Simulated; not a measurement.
An unnamed-code run. Input:

Unnamed-code input:
```yaml
crystal:
  lattice:
    - [2.9613043756, 0.0, 0.0]
    - [-1.4806521878, 2.5645648176, 0.0]
    - [0.0, 0.0, 7.6318]
  atoms:
    - { symbol: Mo, position: [0.3333333333, 0.6666666667, 0.6994] }
    - { symbol: Mo, position: [0.3333333333, 0.6666666667, 0.3006] }
    - { symbol: Ge, position: [0.0, 0.0, 0.0] }
    - { symbol: B, position: [0.0, 0.0, 0.5] }
    - { symbol: B, position: [0.6666666667, 0.3333333333, 0.5] }
kpoints:
  mp_grid: { grid: [9, 9, 3] }
basis: { xc_grid: 2 }
hamiltonian:
  xc: pbe
  pseudopotentials: { paw: { folder: ./paw }, kind: paw }
scf:
  occupations: { method: gaussian, width: 0.05 }
relax:
  f_tol: 0.02
  max_steps: 150
  cell: {}
output: { eigenvalues: true }
```

Output (shortened):

```
Relaxation: its limit of steps is 150 (relax.max_steps)
Pseudopotentials: kind: paw
Pseudopotential: Mo, paw, valence charge 14
Pseudopotential: Ge, paw, valence charge 14
Pseudopotential: B, paw, valence charge 3
Functional definition: PBE
Crystal: 5 atoms, lattice volume = 57.959 Å³
Basis set: ecut = 420 eV, 1117 PW (Γ), exchange–correlation on 40×40×108 points (8 copies of the dense FFT grid, shifted against one another)
Bands: 29, of which v1, the nominal top of the filled ones, is band 24 counted from 1 (23 counted from 0)
Symmetry: 12 space group operations
Space group: P-6m2 (ITA 187), of the structure as read, at distance tolerance 3.9e-5 Å
k-points: 24 of 243 (time reversal used)
Initial density: superposition of atomic densities (chi_scale 0.1, normalization cell, long waves kept (reshape's long-wave potential 0.09 eV rms))
Initial wavefunctions: pseudopotential atomic-orbital guess
Eigensolver: davidson
Functional: x = pbe(κ = 0.804, μ = 0.2195149727645171), c = pbe(β = 0.06672455060314922)
all-band conjugate gradients solve this SCF's bands
SCF 1 converged in 8 iterations: F = -14519.928502 eV  dr2 = 9.70e-8
relax step   1: F+E_penalty+E_count = -14519.92850183 eV  Δ(F+E_penalty+E_count) = +0.000e0 eV  max|allowed force component| = 1.582e0 eV/Å  Δτ_max = 0.0000 Å  P = +8.363 GPa  Ω = 57.959 Å³  (8 SCF iters, dr2 threshold 1.00e-7 eV, accepted)
density extrapolation: transplant  |δρ|_rms = 5.211e-2 e/Å³  SAD shift = 1.873e-1 e/Å³
Crystal: 5 atoms, lattice volume = 57.508 Å³
Basis set: ecut = 420 eV, 1093 PW (Γ), exchange–correlation on 40×40×108 points (8 copies of the dense FFT grid, shifted against one another)
Initial density: handed on by an earlier stage of this run
Initial wavefunctions: those handed on with the density
SCF 2 converged in 7 iterations: F = -14520.384246 eV  dr2 = 6.20e-8
relax step   2: F+E_penalty+E_count = -14520.38424603 eV  Δ(F+E_penalty+E_count) = -4.557e-1 eV  max|allowed force component| = 3.788e-1 eV/Å  Δτ_max = 0.0918 Å  P = +4.141 GPa  Ω = 57.508 Å³  energy of the carried Pulay correction = +2.537e-4 eV  (7 SCF …
density extrapolation: transplant  |δρ|_rms = 5.205e-2 e/Å³  SAD shift = 8.860e-2 e/Å³
Crystal: 5 atoms, lattice volume = 57.951 Å³
Basis set: ecut = 420 eV, 1115 PW (Γ), exchange–correlation on 40×40×108 points (8 copies of the dense FFT grid, shifted against one another)
SCF 3 converged in 6 iterations: F = -14520.528439 eV  dr2 = 6.54e-8
relax step   3: F+E_penalty+E_count = -14520.52843858 eV  Δ(F+E_penalty+E_count) = -1.442e-1 eV  max|allowed force component| = 1.243e-1 eV/Å  Δτ_max = 0.0295 Å  P = +1.192 GPa  Ω = 57.951 Å³  energy of the carried Pulay correction = +4.542e-6 eV  (6 SCF …
density extrapolation: transplant  |δρ|_rms = 5.197e-2 e/Å³  SAD shift = 4.463e-2 e/Å³
Crystal: 5 atoms, lattice volume = 58.637 Å³
Basis set: ecut = 420 eV, 1139 PW (Γ), exchange–correlation on 40×40×108 points (8 copies of the dense FFT grid, shifted against one another)
SCF 4 converged in 6 iterations: F = -14520.532333 eV  dr2 = 1.42e-8
relax step   4: F+E_penalty+E_count = -14520.53233276 eV  Δ(F+E_penalty+E_count) = -3.894e-3 eV  max|allowed force component| = 2.255e-1 eV/Å  Δτ_max = 0.0110 Å  P = -0.968 GPa  Ω = 58.637 Å³  energy of the carried Pulay correction = -3.774e-4 eV  (6 SCF …
density extrapolation: transplant  |δρ|_rms = 5.124e-2 e/Å³  SAD shift = 2.292e-2 e/Å³
Crystal: 5 atoms, lattice volume = 58.233 Å³
the search or the solves at the SCF's close seem to have found levels that the self-consistency loop had missed (the run counts 1) …
SCF 5 converged in 6 iterations: F = -14520.539535 eV  dr2 = 2.85e-8
relax step   5: F+E_penalty+E_count = -14520.53953481 eV  Δ(F+E_penalty+E_count) = -7.202e-3 eV  max|allowed force component| = 1.012e-2 eV/Å  Δτ_max = 0.0099 Å  P = +0.215 GPa  Ω = 58.233 Å³  energy of the carried Pulay correction = -1.530e-4 eV  (6 SCF …
density extrapolation: transplant  |δρ|_rms = 5.163e-2 e/Å³  SAD shift = 2.720e-3 e/Å³
Crystal: 5 atoms, lattice volume = 58.319 Å³
SCF 6 converged in 6 iterations: F = -14520.539544 eV  dr2 = 6.70e-10
relax step   6: F+E_penalty+E_count = -14520.53954378 eV  Δ(F+E_penalty+E_count) = -8.970e-6 eV  max|allowed force component| = 1.026e-2 eV/Å  Δτ_max = 0.0008 Å  P = -0.127 GPa  Ω = 58.319 Å³  energy of the carried Pulay correction = -2.010e-4 eV  (6 SCF …
density extrapolation: transplant  |δρ|_rms = 5.157e-2 e/Å³  SAD shift = 7.584e-4 e/Å³
Crystal: 5 atoms, lattice volume = 58.294 Å³
SCF 7 converged in 6 iterations: F = -14520.539572 eV  dr2 = 1.55e-10
relax step   7: F+E_penalty+E_count = -14520.53957206 eV  Δ(F+E_penalty+E_count) = -2.829e-5 eV  max|allowed force component| = 1.901e-3 eV/Å  Δτ_max = 0.0003 Å  P = -0.009 GPa  Ω = 58.294 Å³  energy of the carried Pulay correction = -1.866e-4 eV  (6 SCF …
Crystal: 5 atoms, lattice volume = 58.294 Å³
Basis set: ecut = 420 eV, 1139 PW (Γ), exchange–correlation on 48×48×96 points (8 copies of the dense FFT grid, shifted against one another)
Initial wavefunctions: pseudopotential atomic-orbital guess (no wavefunctions were taken with the density)
SCF 8 converged in 6 iterations: F = -14520.542682 eV  dr2 = 1.46e-11
relax step   8: F+E_penalty+E_count = -14520.54268230 eV  Δ(F+E_penalty+E_count) = -3.110e-3 eV  max|allowed force component| = 1.926e-3 eV/Å  Δτ_max = 0.0000 Å  P = +0.043 GPa  Ω = 58.294 Å³  stress off target by 8.99e-2 GPa  SCF on the basis re-selected at …
density extrapolation: transplant  |δρ|_rms = 5.158e-2 e/Å³  SAD shift = 8.218e-4 e/Å³
Crystal: 5 atoms, lattice volume = 58.305 Å³
SCF 9 converged in 6 iterations: F = -14520.542690 eV  dr2 = 1.72e-11
relax step   9: F+E_penalty+E_count = -14520.54269045 eV  Δ(F+E_penalty+E_count) = -8.149e-6 eV  max|allowed force component| = 6.630e-4 eV/Å  Δτ_max = 0.0000 Å  P = +0.002 GPa  Ω = 58.305 Å³  energy of the carried Pulay correction = -7.032e-6 eV  (6 SCF …
Crystal: 5 atoms, lattice volume = 58.305 Å³
SCF 10 converged in 7 iterations: F = -14520.542701 eV  dr2 = 3.79e-16
relax step  10: F+E_penalty+E_count = -14520.54270099 eV  Δ(F+E_penalty+E_count) = -1.054e-5 eV  max|allowed force component| = 6.626e-4 eV/Å  Δτ_max = 0.0000 Å  P = +0.002 GPa  Ω = 58.305 Å³  stress off target by 1.53e-2 GPa  SCF on the basis re-selected at …
SCF converged after 7 iterations
Stability not checked: this state was not tested for a lower state beside it, because too few of the mixer's solves of this state at the end of the SCF gave a …
Free energy (F): -14520.542701 eV
Harris-Foulkes:  -14520.542701 eV  (|F-HF|=0.00e0)
Internal energy: -14520.538918 eV  (E = F + TS)
E sigma→0 (E₀):  -14520.540810 eV
Entropy (-TS):   -0.003782 eV (-0.756 meV/atom)
Fermi energy:    17.905009 eV
--- Per-component energies (eV) ---
  E_band       = -169.212597
  E_kinetic    = 1041.485771
  E_local      = -3519.005666  (includes V_loc(G=0)·N_el)
  E_nonlocal   = 531.162061
  E_hartree    = 1489.534357
  E_xc         = -492.241944
  E_vxc        = -585.297457  (∫ρ·V_xc dr)
  E_paw        = -8594.032539  (= ΣΔE_a)
  E_vpaw       = -616.626145  (= ΣTr[D̂ρ^β])
  E_aug_tail   = 0.000125  (compensation charges beyond the density's cutoff)
  E_ewald      = -4977.441084
  E_smearing   = -0.003782  (= −TS)
  E_closure    = 0.000000  (closes the sum)
  Σ components = -14520.542701   (vs F -14520.542701, Δ=0.00e0)
--- Forces (eV/Å), atoms counted from 1 ---
  atom   1  Mo     0.00000000     0.00000000     0.00066256
  atom   2  Mo     0.00000000     0.00000000    -0.00066256
  atom   3  Ge     0.00000000     0.00000000     0.00000000
  atom   4  B      0.00000000     0.00000000     0.00000000
  atom   5  B      0.00000000     0.00000000     0.00000000
  max |Σ_I F_I| component: 1.48e-16 eV/Å
--- Stress (GPa, compression-positive) ---
        0.010147       0.000000       0.000000
        0.000000       0.010147       0.000000
        0.000000       0.000000      -0.015296
  P = ⅓ Tr σ = 0.0017 GPa (0.017 kbar)
  The stress holds the Pulay correction. Without it, at fixed plane waves, as pw.x and ABINIT print it: P = -0.0865 GPa
  The stress includes an estimate of the error left by incomplete SCF convergence (largest component 0.0000 GPa).
--- Band table (eV; the first three rows and the last of 24) ---
  k-point 0: bands = ["-43.4209", "-43.3950", "-17.8019", "-17.4879", "-17.3289", "-17.3289", "-17.2985", "-17.2985", "-6.7585", "-6.7585", "-6.6827", "-6.6765", "-6.6765", "4.3834", "7.0408", "9.9890", "13.5488", "13.5488", "13.8703", "15.8618", "15.8936", …
  k-point 1: bands = ["-43.4204", "-43.3954", "-17.7877", "-17.5029", "-17.3285", "-17.3285", "-17.2989", "-17.2989", "-6.7585", "-6.7585", "-6.6826", "-6.6765", "-6.6765", "4.5874", "6.4891", "10.8111", "13.3642", "13.5761", "13.5761", "15.7286", "15.9968", …
  k-point 2: bands = ["-43.4154", "-43.3895", "-17.7914", "-17.4805", "-17.3822", "-17.3493", "-17.3414", "-17.3103", "-6.7596", "-6.7513", "-6.6795", "-6.6781", "-6.6772", "4.6033", "7.1632", "10.3195", "12.8427", "13.3466", "14.0250", "15.3714", "15.7950", …
  k-point 23: bands = ["-43.3669", "-43.3427", "-17.6891", "-17.6423", "-17.6365", "-17.6004", "-17.5929", "-17.4237", "-6.7288", "-6.7273", "-6.6975", "-6.6909", "-6.6410", "8.0265", "8.0419", "10.1213", "10.4931", "13.3532", "13.7387", "13.8814", "14.2026", …
  band table: 29 of 29 bands, residual norms ≤ 1.0e-3 eV
--- Relaxed structure (8 steps of the walk, 8 accepted, 2 SCFs on fresh bases) ---
  F+E_penalty+E_count = -14520.54270099 eV   max|allowed force component| = 6.626e-4 eV/Å   (the final SCF, on the basis selected at the relaxed cell)
to start a new deck from the relaxed geometry:
  cell:  # Å, volume = 58.3046 Å³
    - [3.125222957178811, 0.0, 0.0]
    - [-1.5626114785894054, 2.706522473407177, 0.0]
    - [0.0, 0.0, 6.893035334906073]
  atoms:
    - { symbol: Mo, position: [0.3333333333333333, 0.6666666666666666, 0.7150090547048897] }
    - { symbol: Mo, position: [0.3333333333333333, 0.6666666666666666, 0.2849909452951106] }
    - { symbol: Ge, position: [-1.4802973661453345e-17, -2.368475786026406e-17, 3.6368321517373255e-19] }
    - { symbol: B, position: [-1.4802973661453345e-17, -2.3684757860264055e-17, 0.5] }
    - { symbol: B, position: [0.6666666666666667, 0.3333333333333333, 0.5] }
```

Cost: around 30 core-seconds (rough) on shared cores.

The start of the workflow was typed in or built on a structure type; neither database checked (COD, Materials Project) lists it. Whether it is the stable phase at ambient conditions was not checked. The cell was relaxed with PBE under the symmetry of its start; its stability against distortions is not shown here. The run is not spin-polarised. Scalar-relativistic: spin–orbit coupling is off unless named, which matters more the heavier the elements.

Potentials: the earlier of the program's two PAW sets.

The unnamed code is a plane-wave DFT program.
